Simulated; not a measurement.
Ti2NO2:
```
CELL_PARAMETERS angstrom
      2.94146     0.00000     0.00000
     -1.47073     2.54738     0.00000
      0.00000     0.00000    35.00000
ATOMIC_POSITIONS crystal
  O  0.33333 0.66667 0.43469
  Ti 0.66667 0.33333 0.46203
  N  0.00000 0.00000 0.49625
  Ti 0.33333 0.66667 0.53674
  O  0.00000 0.00000 0.56531
```
The run is spin-polarised; directions of the spins, atom by atom: 0 0 0 ↑ 0.
Free-standing layer in the xy plane with vacuum along z and no interaction between images.

Relaxed with r²SCAN+D4. Special points in fractions of this cell's reciprocal vectors: Γ (0.000, 0.000, 0.000); M (0.500, 0.000, 0.000); K (0.333, 0.333, 0.000).

Question: List the band energies nearest the Fermi level at these points for plane-wave PAW r²SCAN+D4.

Answer: In eV from the Fermi level; about four levels below and three above (degenerate sets whole), none deeper than 8.9 eV; points with the same levels are listed once.

| k | below | above |
|---|---|---|
| Γ ↑ | -4.83 -4.83 -2.81 -2.81 -2.76 | 0.32 0.32 1.12 |
| M ↑ | -4.65 -3.64 -3.00 -0.56 | 0.73 1.68 1.88 |
| K ↑ | -4.64 -4.21 -3.19 -0.29 | 1.02 1.21 1.26 |
| Γ ↓ | -4.63 -4.63 -2.75 -2.75 -2.68 | 0.36 0.36 1.51 |
| M ↓ | -4.55 -3.59 -2.89 -0.19 | 1.23 1.72 1.94 |
| K ↓ | -4.59 -4.57 -4.14 -3.09 | 0.53 1.11 1.27 |

Space group P3m1 (M2XT2 MXene (mixed sites)-type). The layer was typed in or built on a layer type; whether it exists free-standing was not checked. The r²SCAN+D4 relaxation kept the symmetry of its start; its stability against distortions is not shown here. Spin order of the final state: ferromagnetic, lower in energy than the one antiferromagnetic order tried (in a doubled cell), but not a proven ground state. Other orbital occupations within this spin state were not tried. No Hubbard U is applied. The compound may be a true metal, but semilocal functionals without U, or a wrong spin order, can also close a gap.

Potentials: the later of the program's two PAW sets.
